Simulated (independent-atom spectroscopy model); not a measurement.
Model calculation of the refractive index n = 1 − δ + i β from Henke atomic scattering factors, independent atoms; the tables cover 30 eV to 30 keV.

The intended calculation: ScAl₃C₃, density 3.288 g/cm³, photon energy 2293.2 eV.

**Question.** This was typed. What does the program do?

```yaml
formula: Sc3Al3C
density: 3.288   # g/cm3
photon_energy: 2293.2   # eV
```

**Answer.** It runs and returns δ = 1.211e-04, β = 1.401e-05. The atom counts were typed in reverse order, Sc₃Al₃C for ScAl₃C₃. The sound input gives δ = 1.246e-04 and β = 1.469e-05.
